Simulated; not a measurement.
A starting guess for NbAs:

```yaml
crystal:
  lattice:
    - [5.66085, 0.00000, 0.00000]
    - [-2.83042, 4.90244, 0.00000]
    - [0.00000, 0.00000, 4.56782]
  atoms:
    - { symbol: Nb, position: [0.50000, 0.00000, 0.00000] }
    - { symbol: Nb, position: [0.50000, 0.50000, 0.00000] }
    - { symbol: Nb, position: [0.00000, 0.50000, 0.00000] }
    - { symbol: As, position: [0.00000, 0.00000, 0.00000] }
    - { symbol: As, position: [0.33333, 0.66667, 0.50000] }
    - { symbol: As, position: [0.66667, 0.33333, 0.50000] }
```

Problem. What pressure does PBE in a plane-wave PAW code find here?

Solution. -7.7 GPa.

Problem. Cell and atoms are relaxed under the start's symmetry. What changes?

Solution. The volume shrinks by 6.9 % and the energy changes by -72 meV/atom; space group P6/mmm. Structure at the end of this first relaxation, on a coarse k-mesh:
```yaml
crystal:
  lattice:
    - [5.66003, 0.00000, 0.00000]
    - [-2.83001, 4.90173, 0.00000]
    - [0.00000, 0.00000, 4.25351]
  atoms:
    - { symbol: Nb, position: [0.50000, 0.00000, 0.00000] }
    - { symbol: Nb, position: [0.50000, 0.50000, 0.00000] }
    - { symbol: Nb, position: [0.00000, 0.50000, 0.00000] }
    - { symbol: As, position: [0.00000, 0.00000, 0.00000] }
    - { symbol: As, position: [0.33333, 0.66667, 0.50000] }
    - { symbol: As, position: [0.66667, 0.33333, 0.50000] }
```

The cell is a constructed one: a structure type filled with these elements; neither database checked (COD, Materials Project) lists it. COD files the formula under space group No. 109, so this cell is another polymorph or a model. Whether it is the stable phase at ambient conditions was not checked. The PBE relaxation kept the symmetry of its start; whether a distortion lowers the energy is not shown. No spin polarisation was allowed.

Potentials: the later of the program's two PAW sets.
